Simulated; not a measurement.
LaBi:
Space group Fm-3m (No. 225); a = b = c = 6.6606 Å, α = β = γ = 90.00°

```csv
atom,site,symmetry,x,y,z
La,4b,m-3m,0.5000,0.5000,0.5000
Bi,4a,m-3m,0.0000,0.0000,0.0000
```
(The calculation used a cell of 2 atoms; values per cell refer to that cell.)

Relaxed with PBE.

**Question.** Decompose the optical modes at the zone centre into irreducible representations, and say which are infrared and Raman allowed.

**Answer.** Point group m-3m: Γ_opt = T1u. Infrared: T1u. Raman: none.

**Question.** Assign frequencies (DFPT, plane-wave PAW PBE).

**Answer.** T1u 103 cm⁻¹.

The workflow started from a Materials Project entry (that database holds measured and hypothetical structures alike); the Crystallography Open Database files this formula in space group No. 225, but the cells were not matched. Whether it is the stable phase at ambient conditions was not checked. The cell was relaxed with PBE under the symmetry of its start; phonons on a q-mesh show no instability. As this level gives no gap, phonon frequencies hold no LO–TO term and depend on the k-mesh and smearing (Fermi–Dirac, 0.1 eV here). Spin–orbit coupling is left out wherever it is not named.

Potentials: the later of the program's two PAW sets.
